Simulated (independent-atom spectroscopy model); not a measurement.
Calculated thin-foil intensities (RBEB ionisation, xraylib yields and rates) for an ideal detector. Only a fixed set of main lines is modelled (Kα, Kβ; from Sc Lℓ, Lη, Lα, Lβ1-4,6,15, Lγ1-3; from Gd Mα and Mβ, which are rough), and Siegbahn partners within 80 eV are merged at their weighted mean. Lines under 0.5 % are left out. Conditions: 300 keV beam, spectrum up to 20 keV.

Q: Which composition gives this spectrum?

| energy (keV) | relative intensity |
| --- | --- |
| 0.556 | 0.65 |
| 0.637 | 4.9 |
| 0.648 | 1.5 |
| 1.405 | 81.2 |
| 1.449 | 27.8 |
| 2.307 | 100.0 |
| 2.464 | 6.2 |
| 5.895 | 8.1 |
| 6.151 | 3.0 |
| 6.490 | 1.1 |
| 6.944 | 69.8 |
| 7.058 | 0.83 |
| 7.745 | 5.9 |
| 7.811 | 30.8 |
| 7.909 | 0.71 |
| 7.939 | 8.0 |
| 8.189 | 11.8 |
| 9.088 | 5.4 |
| 9.412 | 3.4 |

In this model the signal per atom, relative to the largest, is 0.900 for the peak at 5.895, 1.00 for the peak at 1.405, 0.791 for the peak at 2.307.

A. Er₁₀Mn₂S₁₅
B. Er₂MnS₄
C. Er₉MnS₁₄
D. Er₄MnS₇

A: C. Assignments: 0.556 Mn Lℓ, 0.637 Mn Lα1,2, 0.648 Mn Lβ1, 1.405 Er Mα1,2, 1.449 Er Mβ, 2.307 S Kα1,2, 2.464 S Kβ1,3, 5.895 Mn Kα1,2, 6.151 Er Lℓ, 6.490 Mn Kβ1,3, 6.944 Er Lα1,2, 7.058 Er Lη, 7.745 Er Lβ4, 7.811 Er Lβ1, 7.909 Er Lβ6, 7.939 Er Lβ3, 8.189 Er Lβ2,15, 9.088 Er Lγ1, 9.412 Er Lγ2,3. Intensity over signal per atom gives Mn 8.1/0.900 ≈ 9.0, Er 81.2/1.00 ≈ 81, S 100.0/0.791 ≈ 130, in the ratio 1 : 9 : 14.
